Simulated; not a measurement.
**Relaxation of SnOs**

Method: DFT PBE, scalar-relativistic, plane waves, PAW. (420 eV cutoff, 14×14×14 k-mesh, Gaussian smearing of 0.10 eV, no spin polarisation)

What was changed in TiOs: Ti → Sn on all its sites, cell and atoms relaxed.

Spin–orbit coupling is left out, which can shift energies with elements as heavy as these.

Input:

```yaml
crystal:
  lattice:
    - [3.2559380482, 0.0, 0.0]
    - [0.0, 3.2559380482, 0.0]
    - [0.0, 0.0, 3.2559380482]
  atoms:
    - { symbol: Sn, position: [0.5, 0.5, 0.5] }
    - { symbol: Os, position: [0.0, 0.0, 0.0] }
basis:
  ecutwfc: 420
kpoints:
  mp_grid: { grid: [14, 14, 14] }
hamiltonian:
  xc: pbe
scf:
  occupations: { method: gaussian, width: 0.1 }
output:
  forces: true
  stress: true
  eigenvalues: true
relax:
  adjacent_minimum: "off"
  f_tol: 0.01
  max_steps: 60
  cell: { stress_tol: 0.1 }
```

F is the free energy. Steps run on the plane waves of an earlier cell, but the last one, and at times one on the way, on a freshly chosen basis, so a repeated geometry can differ a little in energy.

Steps:

```json
{"step": "1", "F − F(1) (eV)": "0.0000", "largest force component (eV/Å)": "0.000", "V (Å³/atom)": "17.258", "P (GPa)": "-0.46"}
{"step": "2", "F − F(1) (eV)": "0.0004", "largest force component (eV/Å)": "0.000", "V (Å³/atom)": "17.117", "P (GPa)": "1.16"}
{"step": "3", "F − F(1) (eV)": "-0.0002", "largest force component (eV/Å)": "0.000", "V (Å³/atom)": "17.218", "P (GPa)": "-0.01"}
{"step": "4", "F − F(1) (eV)": "-0.0001", "largest force component (eV/Å)": "0.000", "V (Å³/atom)": "17.218", "P (GPa)": "0.00"}
```

Relaxed structure:

```
CELL_PARAMETERS angstrom
3.25341 0.00000 0.00000
0.00000 3.25341 0.00000
0.00000 0.00000 3.25341
ATOMIC_POSITIONS crystal
Sn 0.50000 0.50000 0.50000
Os 0.00000 0.00000 0.00000
```

It takes space group Pm-3m (No. 221, cubic). The conventional cell has a = 3.253 Å, b = 3.253 Å, c = 3.253 Å, α = 90.00°, β = 90.00°, γ = 90.00°. Sn (site symmetry m-3m) is surrounded by 8 Os at 2.82 Å. Os (site symmetry m-3m) is surrounded by 8 Sn at 2.82 Å.

The run converged. The run took about 19 core-seconds.